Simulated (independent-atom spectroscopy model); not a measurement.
**Angle-resolved photoemission from 28 nm GaAs on SiC**

Calculated: angle-resolved photoelectron peak ratio of a uniform film on a substrate, with effective attenuation lengths from TPP-2M inelastic mean free paths (nominal band gaps) corrected for elastic scattering by the single-scattering albedo, Dirac-Hartree-Slater cross sections, magic-angle geometry in the dipole approximation. Angles are from the surface normal. Film GaAs (4.82 g/cm³) on SiC (3.21 g/cm³), photon energy 5414.7 eV, peaks As 2p3/2 (film) and Si 1s (substrate).

Attenuation lengths: 6.51 nm for the film peak in the film, 5.78 nm for the substrate peak in the film and 5.94 nm in the substrate.

The ratio is R = R∞·[1 − exp(−d/(L_f cos θ))]/exp(−d/(L_s cos θ)), with L_f and L_s the first two lengths and R∞ = 0.5068 the ratio of the bulk signals, which holds the third.

```
emission angle (°)  film/substrate ratio
                 0                  63.7
                10                  68.7
                20                  87.2
                30                   136
                40                   283
```
